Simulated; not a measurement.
LaSi₂ in space group I4_1/amd (No. 141; La on 4b, Si on 8e) is relaxed with LDA (plane waves, PAW). What lattice parameters of the conventional cell result?

a = 4.230 Å, c = 13.802 Å.

Give the free coordinates with the occupied sites.

In one choice of origin and axes:

| atom | site | symmetry | x | y | z |
|---|---|---|---|---|---|
| La | 4b | -4m2 | 0.0000 | 0.0000 | 0.5000 |
| Si | 8e | 2mm. | 0.0000 | 0.0000 | 0.0846 |

Is it a metal or does it have a gap at this level?

No gap at this level.

The first step of the workflow began from a Materials Project structure, measured or hypothetical; the Crystallography Open Database files this formula in space group No. 141, but the cells were not matched. Whether it is the stable phase at ambient conditions was not checked. The LDA relaxation kept the symmetry of its start; its stability against distortions is not shown here. Scalar-relativistic: spin–orbit coupling is off unless named, which matters more the heavier the elements.

Potentials: the later of the program's two PAW sets.
